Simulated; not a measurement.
MgO:
```
MgO
1.0
    0.00000     2.07961     2.07961
    2.07961     0.00000     2.07961
    2.07961     2.07961     0.00000
O Mg
1 1
Direct
  0.00000   0.00000   0.00000
  0.50000   0.50000   0.50000
```

Tensor components refer to the Cartesian frame of this cell.

Give the high-frequency dielectric tensor and the Born effective charge tensors of the independent atoms from DFPT, plane-wave PAW LDA.


ε∞:
```
3.18  0.00  0.00
0.00  3.18  0.00
0.00  0.00  3.18
```
Z* of atom 1 (O), rows: field, columns: displacement, in e:
```
-1.97   0.00   0.00
 0.00  -1.97   0.00
 0.00   0.00  -1.97
```
Z* of atom 2 (Mg), rows: field, columns: displacement, in e:
```
1.97  0.00  0.00
0.00  1.97  0.00
0.00  0.00  1.97
```


Space group Fm-3m (rock salt). Symmetry was held in the LDA relaxation; phonons on a q-mesh show no instability.

Potentials: the later of the program's two PAW sets.
